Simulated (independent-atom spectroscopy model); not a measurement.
**X-ray fluorescence of LiGaI₄**

Material: LiGaI₄, density 4.238 g/cm³ (from a DFT-relaxed cell). Calculated with the Sherman equation for a thick sample under monochromatic light: primary fluorescence only, ideal detector. Only a fixed set of main lines is modelled (Kα, Kβ; from Sc Lℓ, Lη, Lα, Lβ1-4,6,15, Lγ1-3; from Gd Mα and Mβ, which are rough), and Siegbahn partners within 80 eV are merged at their weighted mean. Lines under 1 keV or 0.3 % are left out.

Conditions: 22.163 keV photons, incidence 45°, take-off 45° from the surface.

| energy (keV) | assignment | relative intensity | depth (μm) |
| --- | --- | --- | --- |
| 3.485 | I Lℓ | 0.43 | 3.1 |
| 3.936 | I Lα1,2 | 15.3 | 4.2 |
| 4.221 | I Lβ1 | 10.7 | 5.0 |
| 4.292 | I Lβ3,4 | 8.8 | 5.2 |
| 4.508 | I Lβ2,15 | 3.0 | 5.8 |
| 4.803 | I Lγ1 | 0.80 | 2.6 |
| 5.065 | I Lγ2,3 | 0.81 | 2.2 |
| 9.243 | Ga Kα1,2 | 100.0 | 8.4 |
| 10.263 | Ga Kβ1,3 | 17.9 | 11 |

The depth is the 1/e sampling depth of each line in this geometry.

No peak is listed for Li: its lines are not excited, lie outside the range or fall under the cut.
